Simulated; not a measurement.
The relaxed structure here is a generated cell of TaAs: the first start was made by placing the elements on the sites of a structure type, and the end was not matched to a known phase here, so it may be hypothetical. Known forms of TaAs include space group No. 109.

One stationary structure of TaAs. Space group Pm-3m (No. 221), CsCl type. The numbers are results of PBE (plane waves to 420 eV, PAW, scalar-relativistic), not measurements.

```cif
data_AsTa
_chemical_formula_sum 'As1 Ta1'
_space_group_name_H-M_alt 'Pm-3m'
_space_group_IT_number 221
_space_group_name_Hall '-P 4 2 3'
_cell_length_a 3.21452
_cell_length_b 3.21452
_cell_length_c 3.21452
_cell_angle_alpha 90.000
_cell_angle_beta 90.000
_cell_angle_gamma 90.000
loop_
_atom_site_label
_atom_site_type_symbol
_atom_site_symmetry_multiplicity
_atom_site_Wyckoff_symbol
_atom_site_fract_x
_atom_site_fract_y
_atom_site_fract_z
_atom_site_occupancy
As1 As 1 a 0.00000 0.00000 0.00000 1
Ta1 Ta 1 b 0.50000 0.50000 0.50000 1
```

Volume per atom: 16.61 Å³
Density: 12.79 g/cm³
Band gap: zero (metallic)
Density of states at the Fermi level: about 0.33 states/eV/atom (0.05 eV Fermi–Dirac broadening, 14×14×14 k-mesh)
Shortest distances: As–Ta 2.78 Å; As–As 3.21 Å; Ta–Ta 3.21 Å
k-mesh: 14×14×14

Band energies at high-symmetry points (eV from the Fermi level; labels of this space group; no spin-orbit coupling), from −5 eV up to 1.8 eV:

| point | energies |
|---|---|
| Γ | -2.98 -2.98 0.01 0.01 0.01 |
| X | -2.31 -2.31 -2.01 |
| M | -4.82 -4.82 -3.19 0.14 0.14 |
| R | – |

No spin polarisation in the result.

The run could not lose the symmetry of its start: the end is stationary, and may be a saddle point rather than a minimum.
